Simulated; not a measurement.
## Will Al and Y mix in Al₃GaN₄?

These are results of an electronic-structure code, DFT PBEsol, scalar-relativistic, plane waves, PAW, not measurements. Settings: 420 eV cutoff, 8×8×8 k-mesh, Gaussian smearing of 0.01 eV, no spin polarisation.

Starting point, cell and atoms relaxed:

```xyz
16
Lattice="-4.4070 4.4070 0.0000 0.0000 4.4070 -4.4070 -4.4070 0.0000 -4.4070" Properties=species:S:1:pos:R:3 pbc="T T T"
Al   -2.2035    2.2035    0.0000
Al   -2.2035    2.2035   -4.4070
Al   -2.2035    4.4070   -2.2035
Al   -2.2035    0.0000   -2.2035
Al    0.0000    2.2035   -2.2035
Al   -4.4070    2.2035   -2.2035
Ga   -4.4070    4.4070   -4.4070
Ga   -4.4070    0.0000   -4.4070
N    -5.5321    3.2819   -3.2819
N    -1.1251    3.2819   -3.2819
N    -5.5321    5.5321   -5.5321
N    -1.1251    1.1251   -1.1251
N    -3.2819    3.2819   -5.5321
N    -3.2819    3.2819   -1.1251
N    -3.2819    5.5321   -3.2819
N    -3.2819    1.1251   -3.2819
```

Y takes some of the 6 Al sites (atoms counted from 1 above); cell and atoms relax within the symmetry of each ordered start. Mixing energies are taken at zero smearing, per mixed site, over the two end members in this structure (P-43m (215); 10.70 and 16.10 Å³/atom), which needn't be the usual structure of either.

The lowest cell of each fraction:

| x(Y) | sites with Y | ΔH (meV/site) |
| --- | --- | --- |
| 0.167 | 6 | 260.6 |
| 0.500 | 1 3 4 | 389.0 |
| 0.667 | 1 2 3 5 | 359.9 |
| 0.833 | 1 2 3 5 6 | 211.1 |

Read these as a regular solution, ΔH = Ω x(1 − x). What Ω does each fraction give, and does one Ω describe them?

```
 x(Y) x(1 − x)  Ω (meV) ideal entropy (k_B/site)
0.167    0.1389     1877                     0.451
0.500    0.2500     1556                     0.693
0.667    0.2222     1620                     0.637
0.833    0.1389     1520                     0.451
```

A least-squares fit gives Ω = 1613 meV. The values spread by 357 meV, so the parabola is a rough summary: ordered cells differ in their arrangement as well as their fraction, and the curve can be lopsided.

What does that say about mixing at finite temperature?

Ω > 0 means a miscibility gap at low temperature. With ideal entropy the free energy Ωx(1 − x) + k_BT[x ln x + (1 − x) ln(1 − x)] loses its double well at T_c = Ω/2k_B = 9360 K. At 1000 K the spinodal, x(1 − x) = k_BT/2Ω, lies at x = 0.03 and 0.97. The end members differ by 14.6 % in mean lattice spacing, so strain energy is a likely large part of Ω. A T_c this high lies beyond the melting point of nearly every solid, so on this estimate the solids dissolve only a limited amount of each other. The estimate takes small ordered cells for a random alloy and leaves out vibrations, short-range order, melting and other structures, so it gives a scale, not a phase diagram.

The gaps are 3.32 eV at x = 0, 0.36 eV at x = 1 and 2.25 eV at 0.167, 1.36 eV at 0.500, 1.00 eV at 0.667, 0.39 eV at 0.833. What bowing parameter b in E_g = (1 − x)E_0 + xE_1 − b x(1 − x) follows?

b = 4.13 eV at x = 0.167, b = 1.93 eV at x = 0.500, b = 1.56 eV at x = 0.667, b = 3.37 eV at x = 0.833. One b doesn't fit: b itself varies with x where the atoms that mix differ much, the ordering differs from cell to cell, and the band edges can pass to another valley along the series. Gaps are Kohn–Sham gaps, read on the k-mesh where the zone wasn't searched.

Cost: 7 runs of about 98 core-minutes in all, on Arm Neoverse V1 (shared hosts).